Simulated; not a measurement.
MoGeN₄Si:
```yaml
crystal:
  lattice:
    - [2.93894, 0.00000, 0.00000]
    - [-1.46947, 2.54519, 0.00000]
    - [0.00000, 0.00000, 41.00000]
  atoms:
    - { symbol: N, position: [0.66667, 0.33333, 0.41295] }
    - { symbol: Si, position: [0.00000, 0.00000, 0.42457] }
    - { symbol: N, position: [0.00000, 0.00000, 0.46691] }
    - { symbol: Mo, position: [0.33333, 0.66667, 0.49687] }
    - { symbol: N, position: [0.00000, 0.00000, 0.52673] }
    - { symbol: Ge, position: [0.00000, 0.00000, 0.57181] }
    - { symbol: N, position: [0.66667, 0.33333, 0.58705] }
```
The layer is periodic in x and y and isolated along z.

Relaxed with r²SCAN+D4. Independent particles, no excitons; A = (ω/c) L ε₂ for a thin sheet at normal incidence, 0.1 eV broadening.

### Question
Tabulate the absorbance from r²SCAN+D4 (plane waves, PAW).

### Answer


```tsv
E (eV)	A xx (%)
0.2	0.0
0.4	0.0
0.6	0.0
0.8	0.0
1.0	0.0
1.2	0.0
1.4	0.0
1.6	0.0
1.8	0.0
2.0	1.9
2.2	5.0
2.4	4.9
2.6	5.6
2.8	12.3
3.0	13.1
3.2	12.7
3.4	13.3
3.6	15.1
3.8	19.1
4.0	32.9
4.2	16.8
4.4	8.4
4.6	4.5
4.8	1.7
5.0	2.7
5.2	12.8
5.4	10.7
5.6	14.6
5.8	17.7
6.0	28.9
6.2	31.8
6.4	33.3
6.6	21.0
6.8	22.0
7.0	30.7
7.2	29.9
7.4	26.2
7.6	19.8
7.8	18.4
8.0	18.7
```

Space group P3m1 (Janus MA2Z4-type). The layer was typed in or built on a layer type; whether it exists free-standing was not checked. Symmetry was held in the r²SCAN+D4 relaxation; whether a distortion lowers the energy is not shown. The run is not spin-polarised.

Potentials: the later of the program's two PAW sets.
